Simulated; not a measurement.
The following input was run with an electronic-structure code.

```yaml
crystal:
  lattice:
    - [0.0, 3.6137471071, 3.6137471071]
    - [3.6137471071, 0.0, 3.6137471071]
    - [3.6137471071, 3.6137471071, 0.0]
  atoms:
    - { symbol: Ac, position: [0.0, 0.0, 0.0] }
    - { symbol: As, position: [0.25, 0.25, 0.25] }
basis:
  ecutwfc: 600
  ecutrho_ratio: 5
kpoints:
  mp_grid: { grid: [4, 4, 4] }
hamiltonian:
  xc: pbe
scf:
  occupations: { method: gaussian, width: 0.1 }
output:
  forces: true
  stress: true
  eigenvalues: true
```

Command:
```bash
dft run input.yaml --threads 2 --pin off --max-ram 4096MiB --backend cpu --events-out ev --progress --plain --runs-dir out
```

All numbers below come from an electronic-structure code, DFT PBE, scalar-relativistic, plane waves, PAW.

Abridged output:

```
Pseudopotentials: kind: paw
Pseudopotential: Ac, paw, valence charge 21, recommended cutoff 590 eV (normal)
Pseudopotential: As, paw, valence charge 15, recommended cutoff 420 eV (normal)
Functional definition: PBE
Crystal: 2 atoms, lattice volume = 94.385 Å³
Basis set: ecut = 600 eV, 3143 PW (Γ), exchange–correlation on 96×96×96 points (8 copies of the dense FFT grid, shifted against one another)
Bands: 22, of which v1, the nominal top of the filled ones, is band 18 counted from 1 (17 counted from 0)
Symmetry: 24 space group operations
Space group: F-43m (ITA 216), of the structure as read, at distance tolerance 4.6e-5 Å
k-points: 8 of 64 (time reversal used)
Initial density: superposition of atomic densities (chi_scale 0.1, normalization cell, long waves kept (reshape's long-wave potential 0.00 eV rms))
Initial wavefunctions: pseudopotential atomic-orbital guess
Functional: x = pbe(κ = 0.804, μ = 0.21951497), c = pbe(β = 0.06672455)
SCF iter   1: F=—  HF=-20893.423382 eV  |F-HF|=—  |Δ(HF+E_count)|=         —  Δρ=3.72e-2  dr2=1.88e0  ethr=3.10e-3  ⟨swp⟩=9.4  Hψ=1050  notcnv=0
SCF iter   2: F=—  HF=-20892.817181 eV  |F-HF|=—  |Δ(HF+E_count)|=   6.06e-1  Δρ=1.49e-2  dr2=3.21e-1  ethr=3.10e-3  ⟨swp⟩=4.2  Hψ=424  notcnv=0
SCF iter   3: F=—  HF=-20892.750008 eV  |F-HF|=—  |Δ(HF+E_count)|=   6.72e-2  Δρ=6.98e-3  dr2=4.99e-2  ethr=8.92e-4  ⟨swp⟩=3.2  Hψ=268  notcnv=0
SCF iter   4: F=—  HF=-20892.741016 eV  |F-HF|=—  |Δ(HF+E_count)|=   8.99e-3  Δρ=1.40e-3  dr2=1.87e-3  ethr=1.39e-4  ⟨swp⟩=2.0  Hψ=311  notcnv=0
SCF iter   5: F=—  HF=-20892.741718 eV  |F-HF|=—  |Δ(HF+E_count)|=   7.02e-4  Δρ=2.92e-4  dr2=4.36e-5  ethr=5.20e-6  ⟨swp⟩=2.0  Hψ=272  notcnv=0
SCF iter   6: F=—  HF=-20892.741843 eV  |F-HF|=—  |Δ(HF+E_count)|=   1.25e-4  Δρ=9.89e-5  dr2=4.64e-6  ethr=1.21e-7  ⟨swp⟩=2.0  Hψ=272  notcnv=0
SCF iter   7: F=-20892.741847 eV  HF=-20892.741847 eV  |F-HF|=4.70e-8  |Δ(HF+E_count)|=   3.53e-6  Δρ=9.65e-6  dr2=5.25e-8  ethr=2.78e-10  ⟨swp⟩=9.9  Hψ=1264  notcnv=0
SCF 1 converged in 7 iterations: F = -20892.741847 eV  dr2 = 5.25e-8
SCF converged after 7 iterations
Free energy (F): -20892.741847 eV
Harris-Foulkes:  -20892.741847 eV  (|F-HF|=4.70e-8)
Internal energy: -20892.741847 eV  (E = F + TS)
E sigma→0 (E₀):  -20892.741847 eV
Fermi energy:    6.977203 eV
--- Per-component energies (eV) ---
  E_band       = -1023.655439
  E_kinetic    = 496.534533
  E_local      = -6268.792455  (includes V_loc(G=0)·N_el)
  E_nonlocal   = -40.240821
  E_hartree    = 2647.014557
  E_xc         = -695.892833
  E_vxc        = -299.969613  (∫ρ·V_xc dr)
  E_paw        = -13486.252820  (= ΣΔE_a)
  E_vpaw       = -205.206060  (= ΣTr[D̂ρ^β])
  E_aug_tail   = 0.000669  (compensation charges beyond the density's cutoff)
  E_ewald      = -3545.112676
  E_smearing   =  0.000000  (= −TS)
--- Forces (eV/Å), atoms counted from 1 ---
  atom   1  Ac     0.00000000     0.00000000     0.00000000
  atom   2  As     0.00000000     0.00000000     0.00000000
--- Stress (GPa, compression-positive) ---
       -2.457041       0.000000       0.000000
        0.000000      -2.457041       0.000000
        0.000000       0.000000      -2.457041
  P = ⅓ Tr σ = -2.4570 GPa (-24.570 kbar)
--- Band table (eV; the first three rows of 8) ---
  k-point 0: bands = ["-67.7408", "-67.7408", "-67.7307", "-67.7307", "-67.7307", "-28.4609", "-26.9869", "-26.9869", "-26.9869", "-26.9819", "-26.9819", "-8.1069", "-8.1069", "-8.1069", "-2.4852", "5.4607", "5.4607", "5.4607", "7.4852", "9.5559", "9.5559", "11.0026"]
  k-point 1: bands = ["-67.7408", "-67.7408", "-67.7307", "-67.7307", "-67.7307", "-28.4599", "-26.9869", "-26.9869", "-26.9860", "-26.9819", "-26.9819", "-8.2265", "-8.1201", "-8.1201", "-2.2428", "5.0930", "5.6401", "5.6401", "8.8273", "9.3251", "9.3251", "10.8314"]
  k-point 2: bands = ["-67.7408", "-67.7408", "-67.7307", "-67.7307", "-67.7307", "-28.4589", "-26.9869", "-26.9869", "-26.9850", "-26.9819", "-26.9819", "-8.3380", "-8.1332", "-8.1332", "-2.0198", "5.2114", "5.7896", "5.7896", "9.2892", "9.6895", "9.8414", "9.8414"]
```

The calculation finished and met its thresholds.

The run took 2 s on 2 threads of Arm Neoverse V1 (shared host), peak memory 0.49 GiB.

Spin-orbit coupling is left out, which matters for the bands of heavy elements. Empty f levels come out too low without a Hubbard U and can form the conduction band's edge or flat bands above it. The zincblende structure is a prototype's; whether AcAs takes it wasn't checked.
